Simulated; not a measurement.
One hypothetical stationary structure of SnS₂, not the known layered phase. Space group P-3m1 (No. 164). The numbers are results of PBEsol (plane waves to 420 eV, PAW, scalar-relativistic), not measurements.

```cif
data_S6Sn3
_chemical_formula_sum 'S6 Sn3'
_space_group_name_H-M_alt 'P 1'
_space_group_IT_number 1
_cell_length_a 7.82440
_cell_length_b 7.82440
_cell_length_c 3.57781
_cell_angle_alpha 90.000
_cell_angle_beta 90.000
_cell_angle_gamma 120.000
loop_
_space_group_symop_operation_xyz
  'x, y, z'
loop_
_atom_site_label
_atom_site_type_symbol
_atom_site_fract_x
_atom_site_fract_y
_atom_site_fract_z
_atom_site_occupancy
S1 S 0.19373 0.80627 0.27341 1
S2 S 0.19373 0.38746 0.27341 1
S3 S 0.61254 0.80627 0.27341 1
S4 S 0.80627 0.19373 0.72659 1
S5 S 0.38746 0.19373 0.72659 1
S6 S 0.80627 0.61254 0.72659 1
Sn1 Sn 0.00000 0.00000 0.00000 1
Sn2 Sn 0.33333 0.66667 0.78135 1
Sn3 Sn 0.66667 0.33333 0.21865 1
```

| Property | Value |
|---|---|
| Volume per atom | 21.08 Å³ |
| Density | 4.80 g/cm³ |
| Band gap | no gap (metallic) |
| Density of states at the Fermi level | about 0.56 states/eV/atom (0.05 eV Fermi–Dirac broadening, 7×7×13 k-mesh) |
| Shortest distances | S–Sn 2.58 Å; S–S 3.09 Å; Sn–Sn 3.58 Å |
| k-mesh | 7×7×13 |

Band energies at high-symmetry points (eV from the Fermi level; labels of this space group; no spin-orbit coupling), from −5 eV up to 2.9 eV:

```
point                                                                                                                  energies
-----  ------------------------------------------------------------------------------------------------------------------------
Γ      -4.42 -4.42 -4.42 -3.53 -3.53 -2.91 -2.86 -2.17 -2.17 -1.90 -1.50 -1.50 -0.66 -0.66 -0.39 -0.39 1.06 1.21 1.37 2.83 2.83
M                      -4.90 -3.50 -3.36 -3.18 -2.80 -2.62 -2.44 -1.54 -1.49 -1.38 -1.25 -0.53 -0.42 -0.28 -0.14 0.32 0.39 1.06
K                      -4.31 -4.04 -4.04 -2.57 -2.57 -2.28 -2.10 -2.10 -1.90 -0.97 -0.97 -0.57 -0.57 -0.49 -0.20 0.33 0.84 0.84
A                       -4.89 -4.89 -2.31 -2.24 -2.24 -1.99 -1.99 -1.32 -1.32 -1.30 -0.81 -0.81 -0.68 -0.51 1.23 1.24 2.61 2.61
L                       -4.92 -4.72 -4.60 -4.32 -3.70 -3.22 -2.79 -2.76 -2.44 -2.13 -1.46 -1.32 -0.67 -0.34 0.21 0.40 1.31 1.57
H                   -4.62 -4.25 -4.25 -3.72 -3.37 -2.53 -2.53 -2.27 -2.27 -2.14 -1.88 -0.61 -0.61 0.76 1.19 1.19 1.58 2.82 2.82
```

The run was not spin-polarised.

The run could not lose the symmetry of its start.

The first start was generated by a random draw of sites in a space group. The known layered SnS2 (CdI2 type) has the same space group, P-3m1 (No. 164), but it is another structure, with one formula unit per cell, and a semiconductor.
